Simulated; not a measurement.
Co8RuS8:
```yaml
crystal:
  lattice:
    - [0.00000, 4.89112, 4.89112]
    - [4.89112, 0.00000, 4.89112]
    - [4.89112, 4.89112, 0.00000]
  atoms:
    - { symbol: Co, position: [0.87419, 0.87419, 0.37742] }
    - { symbol: Co, position: [0.12581, 0.12581, 0.62258] }
    - { symbol: Co, position: [0.12581, 0.62258, 0.12581] }
    - { symbol: Co, position: [0.87419, 0.37742, 0.87419] }
    - { symbol: Co, position: [0.87419, 0.87419, 0.87419] }
    - { symbol: Co, position: [0.12581, 0.12581, 0.12581] }
    - { symbol: Co, position: [0.62258, 0.12581, 0.12581] }
    - { symbol: Co, position: [0.37742, 0.87419, 0.87419] }
    - { symbol: Ru, position: [0.50000, 0.50000, 0.50000] }
    - { symbol: S, position: [0.75000, 0.75000, 0.75000] }
    - { symbol: S, position: [0.25000, 0.25000, 0.25000] }
    - { symbol: S, position: [0.74070, 0.74070, 0.25930] }
    - { symbol: S, position: [0.25930, 0.25930, 0.74070] }
    - { symbol: S, position: [0.25930, 0.74070, 0.74070] }
    - { symbol: S, position: [0.74070, 0.25930, 0.25930] }
    - { symbol: S, position: [0.74070, 0.25930, 0.74070] }
    - { symbol: S, position: [0.25930, 0.74070, 0.25930] }
```

This is the r²SCAN-relaxed structure.

Task: All from r²SCAN in a plane-wave PAW code, unless another level is named. Give the electronic character.

Result: metallic (no gap).

Task: Give the formation energy from the elements (no fitted shifts).

Result: -45 kJ/mol of atoms.

Task: Give the density of states at the Fermi level.

Result: 0.49 states/eV per atom (mean over ±0.08 eV).

Space group Fm-3m. The workflow started from a Materials Project entry (that database holds measured and hypothetical structures alike); the Crystallography Open Database copy checked does not list it. Whether it is the stable phase at ambient conditions was not checked. The r²SCAN relaxation kept the symmetry of its start; its stability against distortions is not shown here. No spin polarisation was allowed. The references are the lowest solids computed at this level, not always the standard phases. Scalar-relativistic: spin–orbit coupling is off unless named, which matters more the heavier the elements.

Potentials: the later of the program's two PAW sets.
